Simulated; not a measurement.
Consider the following.

Y₂Co₃Ge₅:
```yaml
crystal:
  lattice:
    - [5.54233, 5.83013, 0.00000]
    - [-5.54233, 5.83013, 0.00000]
    - [-2.88016, 0.00000, 4.98051]
  atoms:
    - { symbol: Y, position: [0.12886, 0.59814, 0.76688] }
    - { symbol: Y, position: [0.87114, 0.40186, 0.23312] }
    - { symbol: Y, position: [0.59814, 0.12886, 0.73312] }
    - { symbol: Y, position: [0.40186, 0.87114, 0.26688] }
    - { symbol: Co, position: [0.74272, 0.53521, 0.61464] }
    - { symbol: Co, position: [0.25728, 0.46479, 0.38536] }
    - { symbol: Co, position: [0.53521, 0.74272, 0.88536] }
    - { symbol: Co, position: [0.46479, 0.25728, 0.11464] }
    - { symbol: Co, position: [0.99655, 0.99655, 0.75000] }
    - { symbol: Co, position: [0.00345, 0.00345, 0.25000] }
    - { symbol: Ge, position: [0.93028, 0.25878, 0.83215] }
    - { symbol: Ge, position: [0.06972, 0.74122, 0.16785] }
    - { symbol: Ge, position: [0.25878, 0.93028, 0.66785] }
    - { symbol: Ge, position: [0.74122, 0.06972, 0.33215] }
    - { symbol: Ge, position: [0.77681, 0.77681, 0.75000] }
    - { symbol: Ge, position: [0.22319, 0.22319, 0.25000] }
    - { symbol: Ge, position: [0.49489, 0.49489, 0.75000] }
    - { symbol: Ge, position: [0.50511, 0.50511, 0.25000] }
    - { symbol: Ge, position: [0.23153, 0.23153, 0.75000] }
    - { symbol: Ge, position: [0.76847, 0.76847, 0.25000] }
```
The run is spin-polarised; directions of the spins, atom by atom: 0 0 0 0 0 0 0 0 ↑ ↑ 0 0 0 0 0 0 0 0 0 0.

This is the r²SCAN-relaxed structure.

### Question
All from the unnamed program at the r²SCAN level (PAW), unless another level is named. Estimate the electronic character.

### Answer
metallic (no gap).

### Question
Next, the density of states at the Fermi level?

### Answer
0.45 states/eV per atom (mean over ±0.08 eV).

### Question
Give the formation energy from the elements (no fitted shifts).

### Answer
-0.54 eV/atom.

Space group C2/c. The workflow started from a Materials Project entry (that database holds measured and hypothetical structures alike); the Crystallography Open Database copy checked does not list it. Its standing as an ambient phase is unchecked. The cell was relaxed with r²SCAN under the symmetry of its start; whether a distortion lowers the energy is not shown. Magnetic state: ferromagnetic, the only order run, not a proven ground state. Other orbital occupations within this spin state were not tried. The references are the lowest solids computed at this level, not always the standard phases. Scalar-relativistic: spin–orbit coupling is off unless named, which matters more the heavier the elements.

Potentials: the later of the program's two PAW sets.
